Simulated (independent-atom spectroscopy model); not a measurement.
## X-ray reflectivity of Ag / SiO₂

Calculated: specular X-ray reflectivity by Parratt recursion with Névot-Croce roughness and Henke factors; no beam divergence or background; θ is the grazing angle of incidence, not 2θ. Photon energy 6930.3 eV; layers from the top.

```csv
layer,density (g/cm³),thickness (nm),roughness of its top (nm)
Ag,10.31,36.7,0.66
SiO₂,2.2,substrate,0.96
```

(θ (°), log₁₀ R): (0.080, -0.02), (0.110, -0.02), (0.140, -0.03), (0.170, -0.04), (0.200, -0.05), (0.230, -0.05), (0.260, -0.06), (0.290, -0.07), (0.320, -0.09), (0.350, -0.10), (0.380, -0.12), (0.410, -0.14), (0.440, -0.18), (0.470, -0.24), (0.500, -0.38), (0.530, -0.62), (0.560, -0.86), (0.590, -1.06), (0.620, -1.13), (0.650, -1.48), (0.680, -1.47), (0.710, -1.47), (0.740, -1.84), (0.770, -1.92), (0.800, -1.76), (0.830, -1.96), (0.860, -2.36), (0.890, -2.19), (0.920, -2.09), (0.950, -2.35), (0.980, -2.72), (1.010, -2.49), (1.040, -2.40), (1.070, -2.65), (1.100, -3.03), (1.130, -2.82), (1.160, -2.69), (1.190, -2.88), (1.220, -3.27), (1.250, -3.17), (1.280, -2.99), (1.310, -3.10), (1.340, -3.45), (1.370, -3.53), (1.400, -3.31), (1.430, -3.32), (1.460, -3.60), (1.490, -3.83), (1.520, -3.65), (1.550, -3.57)

The reflectivity stays below one half from 0.5° on. Away from its ends the grid shows 7 minima deeper than 0.02 in log₁₀ R, and log₁₀ R is -3.6 at 1.55°.
